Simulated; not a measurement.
CaF₂:
```yaml
crystal:
  lattice:
    - [5.90341, 0.00000, 0.00000]
    - [0.00000, 3.56420, 0.00000]
    - [0.00000, 0.00000, 6.95220]
  atoms:
    - { symbol: Ca, position: [0.25052, 0.25000, 0.89165] }
    - { symbol: Ca, position: [0.74948, 0.75000, 0.10835] }
    - { symbol: Ca, position: [0.24948, 0.75000, 0.39165] }
    - { symbol: Ca, position: [0.75052, 0.25000, 0.60835] }
    - { symbol: F, position: [0.48171, 0.25000, 0.16272] }
    - { symbol: F, position: [0.51829, 0.75000, 0.83728] }
    - { symbol: F, position: [0.01829, 0.75000, 0.66272] }
    - { symbol: F, position: [0.98171, 0.25000, 0.33728] }
    - { symbol: F, position: [0.64204, 0.75000, 0.42429] }
    - { symbol: F, position: [0.35796, 0.25000, 0.57571] }
    - { symbol: F, position: [0.85796, 0.25000, 0.92429] }
    - { symbol: F, position: [0.14204, 0.75000, 0.07571] }
```

Relaxed with PBEsol. Independent-particle spectrum: no excitons, no local fields, no scissors shift; 0.1 eV broadening; ε₁ of the summed bands alone.

Problem. Tabulate the dielectric function from PBEsol in a plane-wave PAW code.

Solution. 

```tsv
E (eV)	ε₁ xx	ε₂ xx	ε₁ yy	ε₂ yy	ε₁ zz	ε₂ zz
0.0	2.31	0.00	2.30	0.00	2.32	0.00
0.4	2.31	0.00	2.30	0.00	2.32	0.00
0.8	2.31	0.00	2.31	0.00	2.33	0.00
1.2	2.32	0.00	2.31	0.00	2.33	0.00
1.6	2.33	0.00	2.32	0.00	2.35	0.00
2.0	2.35	0.00	2.34	0.00	2.36	0.00
2.4	2.36	0.00	2.35	0.00	2.38	0.00
2.8	2.38	0.00	2.37	0.00	2.40	0.00
3.2	2.41	0.00	2.40	0.00	2.42	0.00
3.6	2.44	0.00	2.43	0.00	2.45	0.00
4.0	2.48	0.00	2.46	0.00	2.49	0.00
4.4	2.52	0.00	2.51	0.00	2.53	0.00
4.8	2.57	0.00	2.56	0.00	2.58	0.00
5.2	2.63	0.00	2.62	0.00	2.64	0.00
5.6	2.70	0.00	2.69	0.00	2.72	0.00
6.0	2.79	0.00	2.78	0.00	2.81	0.00
6.4	2.91	0.00	2.89	0.00	2.92	0.00
6.8	3.05	0.00	3.03	0.00	3.07	0.00
7.2	3.25	0.00	3.22	0.00	3.27	0.00
7.6	3.56	0.00	3.52	0.00	3.60	0.01
8.0	4.02	0.26	3.94	0.27	3.96	0.30
8.4	4.43	0.49	4.28	0.48	4.32	0.50
8.8	5.35	1.17	5.11	0.87	5.25	1.14
9.2	5.18	2.88	5.24	3.17	5.61	2.73
9.6	4.39	3.67	4.42	3.48	2.82	3.48
10.0	2.25	4.16	3.88	4.03	3.67	3.14
10.4	2.44	4.22	2.23	5.16	2.86	5.58
10.8	1.29	4.41	1.76	4.26	1.61	4.20
11.2	0.19	4.04	0.06	4.65	0.59	4.48
11.6	-0.51	3.00	-0.94	3.10	-0.24	3.57
12.0	-0.36	2.51	-0.68	2.24	-0.34	2.58
```

Problem. From ε at 9.2 eV (xx: 5.18 + 2.88i), find n, k, the normal reflectivity and the absorption coefficient.

Solution. n = 2.36, k = 0.611, R = 19 %, α = 2kE/ħc = 570000 cm⁻¹.

With all bands, ε∞ without local fields is 2.57 (xx), 2.57 (yy), 2.58 (zz). DFPT, with local fields, gives 2.48 (xx), 2.48 (yy), 2.48 (zz).

Space group Pnma. The workflow started from a Materials Project entry (that database holds measured and hypothetical structures alike); the Crystallography Open Database copy checked does not list it. It is not the phase usual at ambient conditions (space group No. 225). The cell was relaxed with PBEsol under the symmetry of its start; its stability against distortions is not shown here.

Potentials: the earlier of the program's two PAW sets. The files were generated under PBE; for other functionals the program regenerates the frozen cores, and for LDA and PBEsol the local potential too.
